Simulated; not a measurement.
Data:

HfSiO4 (zircon type, space group I4_1/amd)

```xyz
12
Lattice="-3.3232 3.3232 3.0073 3.3232 -3.3232 3.0073 3.3232 3.3232 -3.0073" Properties=species:S:1:pos:R:3 pbc="T T T"
O      3.3232     2.0991    -1.0892
O      3.3232     1.2241     2.5928
O      3.3232    -1.2241     2.5928
O      0.0000     1.2241     1.9181
O      1.2241     0.0000     4.0965
O      4.5474     0.0000     0.4144
O      2.0991     0.0000     0.4144
O      2.0991     3.3232     1.0892
Si     0.0000     0.0000     3.0073
Si     3.3232     0.0000     1.5036
Hf     0.0000     3.3232     1.5036
Hf     0.0000     0.0000     0.0000
```

Equation-of-state scan: isotropic scaling of the cell above, V₀ being its volume. The atoms relax within the cell's symmetry.

The numbers are results of PBE (plane waves to 420 eV, PAW, scalar-relativistic), not measurements. k mesh 6×6×6 (Γ-centred), Fermi-Dirac smearing 0.05 eV. Energies are smeared free energies. Stress and pressure are positive under compression. With the shape held, the modulus is that of even scaling; a crystal free to change shape is softer. HfSiO4 is run without spin polarisation. HfSiO4 was relaxed with its symmetry unable to fall. Relaxed HfSiO4 has the space group of a phase filed in the COD or a table of measured cells, and wasn't matched to it further. Spin-orbit coupling is left out, though Hf is heavy. The PAW data are the program's earlier set. The zero of ΔE is the relaxed starting cell.

The scan covers V/V₀ from 0.940 to 1.060 in 13 points.

Task: What is ΔE at V/V₀ = 0.940?

Result: 30.1 meV/atom.

Task: What is ΔE at V/V₀ = 1.060?

Result: 24.1 meV/atom.

Task: What pressure does the cell carry at V/V₀ = 0.940?

Result: 15.3 GPa.

(A scan under strain: stresses follow from slopes of the energy per volume, elastic moduli from its curvatures.)
